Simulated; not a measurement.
Task: Each is relaxed and computed with DFT-r²SCAN with PAW potentials. Which is the only metal?
A. TiSi, CsCl type
B. SiO2, Cmce (Si on 4a, O on 8f)
C. SiC, P6_222 (Si on 3d, C on 3c)
D. TiO2, anatase

Result: A, TiSi, CsCl type. TiSi: metal; SiO2: gap 7.32 eV (indirect); TiO2: gap 2.53 eV (indirect); SiC: gap 1.18 eV (indirect). Constructed cells (a structure type filled with these elements, in neither database checked): TiSi, CsCl type. Typed or built starts, not in the databases checked: SiC, P6_222 (Si on 3d, C on 3c). Not the usual ambient phase: SiO2, Cmce (Si on 4a, O on 8f); SiC, P6_222 (Si on 3d, C on 3c). Unstable at this level: TiSi, CsCl type; SiO2, Cmce (Si on 4a, O on 8f). All cells were relaxed under the symmetry of their starts (and spin orders); stability against distortions was not tested throughout. Rows with no word on spin ran without spin polarisation.

Potentials: the later of the program's two PAW sets.
